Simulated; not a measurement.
A geometry of TiCo away from equilibrium: step 11 of the relaxation of a randomly generated symmetric cell of TiCo (space group No. 194). Computed with PBE (plane waves to 420 eV, PAW, scalar-relativistic). Γ-centred k-mesh 12×12×5 on the run's cell (coarser than for final values), Fermi–Dirac smearing 0.05 eV.

```xyz
4
Lattice="3.7533 0.0000 0.0000 -1.8766 3.2504 0.0000 0.0000 0.0000 4.9942" Properties=species:S:1:pos:R:3:forces:R:3 pbc="T T T" free_energy=-15249.341 pressure_GPa=15.0
Co     1.8766     1.0835     1.2486    0.0000    0.0000    0.0000
Co     0.0000     2.1670     3.7457    0.0000    0.0000    0.0000
Ti     0.0000     2.1670     1.2486    0.0000    0.0000    0.0000
Ti     1.8766     1.0835     3.7457    0.0000    0.0000    0.0000
```

Positions in Å, forces in eV/Å, free energy of the cell in eV (comparable only within this code, potentials and settings). Largest force: all forces are below 0.005 eV/Å; the geometry lies 0.15 eV/atom above the end of its relaxation.

Spin-polarised start, with parallel moments on Co.

No spin polarisation in the result: the starting moments vanished. A magnetic state may lie lower.

The run could not lose the symmetry of its start, so the end can be a saddle point.

All atoms sit on sites fixed by symmetry, so only the cell could relax.

The end of the path is a generated cell of TiCo: the first start was made by a random draw of sites in a space group, and the end was not matched to a known phase here, so it may be hypothetical. Known forms of TiCo include space group No. 221.
